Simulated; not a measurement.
With the unnamed program at the PBE level (PAW), InMo$_{2}$N in the hexagonal phase (P6_3/mmc; In on 2d, Mo on 4f, N on 2a) relaxes to a = 3.221 Å, c = 13.393 Å. In has 12 nearest neighbours from 3.00 Å (anticuboctahedral); N has 6 nearest neighbours from 2.11 Å (octahedral). Its formation energy from the elements is -0.007 eV/atom, with no fitted shifts.

Electronic character: metallic (no gap). Gap from PBE with spin–orbit coupling: none (metallic). The magnetic state found is non-magnetic (starting moments vanished).

The start of the workflow was typed in or built on a structure type; neither database checked (COD, Materials Project) lists it. Whether it is the stable phase at ambient conditions was not checked. The cell was relaxed with PBE under the symmetry of its start; whether a distortion lowers the energy is not shown. The workflow began spin-polarised and lost its moments. The references are the lowest solids computed at this level, not always the standard phases (solids in place of the gases). Scalar-relativistic: spin–orbit coupling is off unless named, which matters more the heavier the elements.

Potentials: the earlier of the program's two PAW sets.
